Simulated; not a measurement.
GeSe (rock salt)

```yaml
crystal:
  lattice:
    - [0.00000, 2.78050, 2.78050]
    - [2.78050, 0.00000, 2.78050]
    - [2.78050, 2.78050, 0.00000]
  atoms:
    - { symbol: Ge, position: [0.00000, 0.00000, 0.00000] }
    - { symbol: Se, position: [0.50000, 0.50000, 0.50000] }
```

Equation-of-state scan: isotropic scaling of the cell above, V₀ being its volume. Symmetry pins the atoms to their sites.

Computed with PBEsol (plane waves to 420 eV, PAW, scalar-relativistic). k mesh 10×10×10 (Γ-centred), Fermi-Dirac smearing 0.05 eV. The energy includes the smearing's −TS. Stress and pressure are positive under compression. GeSe was relaxed with its symmetry unable to fall. This structure of GeSe comes from the Materials Project and wasn't matched to a measured cell, so whether it has been observed is unchecked; the measured ambient cells at hand have space group No. 62. The zero of ΔE is the relaxed starting cell.

| V (Å³/atom) | ΔE (meV/atom) |
|---|---|
| 20.207 | 17.9 |
| 20.422 | withheld |
| 20.637 | 7.7 |
| 20.852 | 4.2 |
| 21.067 | 1.8 |
| 21.282 | 0.5 |
| 21.496 | 0.0 |
| 21.711 | 0.4 |
| 21.926 | 1.7 |
| 22.141 | 3.8 |
| 22.356 | 6.7 |
| 22.571 | 10.2 |
| 22.786 | 14.5 |

Q: Fit a third-order Birch-Murnaghan form (E₀, V₀, B₀, B₀′ free) to the given rows and predict ΔE at V = 20.422.

A: Least squares on the 12 given rows: ΔE = E₀ + (9V₀B₀/16)·y²·[2 + (B₀′ − 4)y], y = (V₀/V)^(2/3) − 1, with V₀ = 21.497 Å³/atom, B₀ = 66.57 GPa (160.2 GPa = 1 eV/Å³; the term in eV is multiplied by 1000), B₀′ = 4.26, E₀ = -0.01 meV/atom; root-mean-square residual 0.03 meV/atom. At 20.422 the fit gives 12.2 meV/atom; the calculation gives 12.2 meV/atom, the same to the digits shown. For the pressure the fit gives 3.81 GPa against the computed 3.80 GPa.

(Under strain, the slope of the energy per volume gives the stress and its curvature an elastic modulus.)
